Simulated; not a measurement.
GeO2 (rutile, P4_2/mnm) at seven volumes, LDA in a plane-wave PAW code, shape and atoms relaxed at each. One row is withheld.

```json
[
 {"V (Å³/atom)": "8.332", "P (GPa)": "?", "gap on the k-mesh (eV)": "?"},
 {"V (Å³/atom)": "8.607", "P (GPa)": "17.98", "gap on the k-mesh (eV)": "2.76"},
 {"V (Å³/atom)": "8.881", "P (GPa)": "8.13", "gap on the k-mesh (eV)": "2.31"},
 {"V (Å³/atom)": "9.156", "P (GPa)": "0.00", "gap on the k-mesh (eV)": "1.91"},
 {"V (Å³/atom)": "9.431", "P (GPa)": "-6.65", "gap on the k-mesh (eV)": "1.56"},
 {"V (Å³/atom)": "9.705", "P (GPa)": "-11.95", "gap on the k-mesh (eV)": "1.27"},
 {"V (Å³/atom)": "9.980", "P (GPa)": "-16.04", "gap on the k-mesh (eV)": "1.04"}
]
```

Fit the shown pressures and predict the withheld one.

P = (3/2)B₀(x^(7/2) − x^(5/2))[1 + (3/4)(B′ − 4)(x − 1)] with x = (V₀/V)^(2/3). Least squares on the six rows gives V₀ = 9.154 Å³/atom, B₀ = 243 GPa, B′ = 6.06. At V = 8.332, x = 1.0647 and P = 30.36 GPa. The run itself gave 29.74 GPa.

Do the same for the gap.

A parabola in y = ln(V/V₀) gives E_g = 1.91 + (-12.3)y + (26)y² eV; at y = -0.0941 that is 3.29 eV. The run gave 3.25 eV, slightly below the extrapolated parabola. The gap still varies smoothly with volume, so the small miss gives no sign that the band edges have changed.

All cells were relaxed with LDA under the rutile symmetry. Phonons on a q-mesh show no instability at the zero-pressure volume, but were not run at the others; under strong compression rutile GeO2 distorts to the CaCl2-type structure, which the held symmetry rules out here. Scalar-relativistic: spin–orbit coupling is off unless named, which matters more the heavier the elements.

Potentials: the later of the program's two PAW sets.
